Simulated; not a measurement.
MgO:
```
MgO
1.0
    3.45166     0.00000     0.00000
   -1.72583     2.98923     0.00000
    0.00000     0.00000     4.13954
Mg O
2 2
Cartesian
  1.72583   0.99641   3.10466
  0.00000   1.99282   1.03489
  1.72583   0.99641   1.03489
  0.00000   1.99282   3.10466
```

Tensor components refer to the Cartesian frame of this cell.

Give the high-frequency dielectric tensor and the Born effective charge tensors of the independent atoms from DFPT, LDA (plane waves, PAW).


ε∞:
```
3.00  0.00  0.00
0.00  3.00  0.00
0.00  0.00  3.02
```
Z* of atom 1 (Mg), rows: field, columns: displacement, in e:
```
1.77  0.00  0.00
0.00  1.77  0.00
0.00  0.00  2.00
```
Z* of atom 3 (O), rows: field, columns: displacement, in e:
```
-1.77   0.00   0.00
 0.00  -1.77   0.00
 0.00   0.00  -2.00
```

Space group P6_3/mmc. The first step of the workflow began from a Materials Project structure, measured or hypothetical; the Crystallography Open Database copy checked does not list it. It is not the phase usual at ambient conditions (space group No. 225). The cell was relaxed with LDA under the symmetry of its start; whether a distortion lowers the energy is not shown.

Potentials: the earlier of the program's two PAW sets. The files were generated under PBE; for other functionals the program regenerates the frozen cores, and for LDA and PBEsol the local potential too.
